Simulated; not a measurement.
Each is relaxed and computed with an electronic-structure code at the PBEsol level (PAW). Which is the only one with a gap?
(A) GaAs, P4_2/mnm (Ga on 4g, As on 4f)
(B) BAs, CsCl type
(C) InGa3Sb3As, Pmm2 (Pearson symbol oP8)
(D) GaSb, P6_422 (Ga on 3c, Sb on 3d)

A, GaAs, P4_2/mnm (Ga on 4g, As on 4f). GaAs: gap 0.48 eV; InGa3Sb3As: metal; GaSb: metal; BAs: metal. Typed or built starts, not in the databases checked: GaAs, P4_2/mnm (Ga on 4g, As on 4f); InGa3Sb3As, Pmm2 (Pearson symbol oP8); GaSb, P6_422 (Ga on 3c, Sb on 3d); BAs, CsCl type. Not the usual ambient phase: GaAs, P4_2/mnm (Ga on 4g, As on 4f); GaSb, P6_422 (Ga on 3c, Sb on 3d); BAs, CsCl type. Unstable at this level: BAs, CsCl type. All cells were relaxed under the symmetry of their starts (and spin orders); stability against distortions was not tested throughout. Scalar-relativistic: spin–orbit coupling is off unless named, which matters more the heavier the elements.

Potentials: the earlier of the program's two PAW sets. The files were generated under PBE; for other functionals the program regenerates the frozen cores, and for LDA and PBEsol the local potential too.
